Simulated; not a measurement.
Co$_{2}$WS$_{4}$:
```
CELL_PARAMETERS angstrom
      5.36398     0.00000     0.00000
      0.00000     5.36398     0.00000
      0.00000     0.00000    31.00000
ATOMIC_POSITIONS crystal
  W  0.00000 0.00000 0.50000
  Co 0.00000 0.50000 0.50000
  Co 0.50000 0.00000 0.50000
  S  0.74766 0.25234 0.53863
  S  0.25234 0.74766 0.53863
  S  0.25234 0.25234 0.46137
  S  0.74766 0.74766 0.46137
```
The run is spin-polarised; directions of the spins, atom by atom: 0 ↑ ↓ 0 0 0 0.
The layer is periodic in x and y and isolated along z.

Relaxed with PBE.

**Question.** All from PBE (plane waves, PAW), unless another level is named. Give the electronic character.

**Answer.** metallic.

**Question.** What about the work function?

**Answer.** 4.92 eV.

Space group P-42m (Cu2WS4-type). The layer was typed in or built on a layer type; whether it exists free-standing was not checked. The cell was relaxed with PBE under the symmetry of its start, as lowered by the spin order; its stability against distortions is not shown here. The final state is antiferromagnetic, chosen from 3 collinear starts compared on coarse meshes (ties went to the first, and starts can fall back to one state), not a proven ground state. The program gave a warning on the electronic state, which may not be the lowest. No Hubbard U is applied. The compound may be a true metal, but semilocal functionals without U, or a wrong spin order, can also close a gap. Scalar-relativistic: spin–orbit coupling is off unless named, which matters more the heavier the elements.

Potentials: the later of the program's two PAW sets.
